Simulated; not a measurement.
CaO (rock salt, Fm-3m) under volume change, LDA (plane waves, PAW), scaled uniformly.

```
V (Å³/atom)  E − E(relaxed) (meV/atom)  P (GPa)  gap on the k-mesh (eV)
-----------  -------------------------  -------  ----------------------
11.865                            50.4    14.96                    3.35
12.257                            21.1     9.14                    3.39
12.648                             5.0     4.20                    3.42
13.039                             0.0     0.00                    3.45
13.430                             4.5    -3.57                    3.47
13.821                            17.1    -6.61                    3.48
14.212                            36.4    -9.20                    3.49
```

**Question.** What does a third-order Birch–Murnaghan fit give for V₀, B₀ and B′?

**Answer.** V₀ = 13.04 Å³/atom, B₀ = 129 GPa, B′ = 4.4.

**Question.** How does the gap respond to pressure near equilibrium?

**Answer.** dE_g/d ln V ≈ 0.8 eV, so dE_g/dP = −(dE_g/d ln V)/B₀ ≈ -5.9 meV/GPa (for the gap sampled on this mesh).

The LDA relaxation kept the symmetry of its start.

Potentials: the earlier of the program's two PAW sets. The files were generated under PBE; for other functionals the program regenerates the frozen cores, and for LDA and PBEsol the local potential too.
